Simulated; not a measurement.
TaS$_{2}$ (CdI2 type, P-3m1) under volume change, DFT-LDA with PAW potentials, shape and atoms relaxed at each volume.

| V (Å³/atom) | E − E(relaxed) (meV/atom) | P (GPa) |
|---|---|---|
| 16.288 | 29.6 | 6.84 |
| 16.825 | 11.8 | 3.91 |
| 17.362 | 2.6 | 1.62 |
| 17.899 | 0.0 | 0.00 |
| 18.436 | 2.1 | -1.17 |
| 18.972 | 7.2 | -1.88 |
| 19.509 | 14.1 | -2.19 |

Task: What does a third-order Birch–Murnaghan fit give for V₀, B₀ and B′?

Result: V₀ = 17.90 Å³/atom, B₀ = 44.7 GPa, B′ = 11.3.

This is a known high-temperature phase of the composition, computed here at zero pressure and temperature. The LDA relaxation kept the symmetry of its start; its stability against distortions is not shown here. No spin polarisation was allowed. A crystal of weakly bound layers computed without a dispersion correction: the cell and the soft elastic constants depend strongly on that. Spin–orbit coupling is left out wherever it is not named.

Potentials: the earlier of the program's two PAW sets. The files were generated under PBE; for other functionals the program regenerates the frozen cores, and for LDA and PBEsol the local potential too.
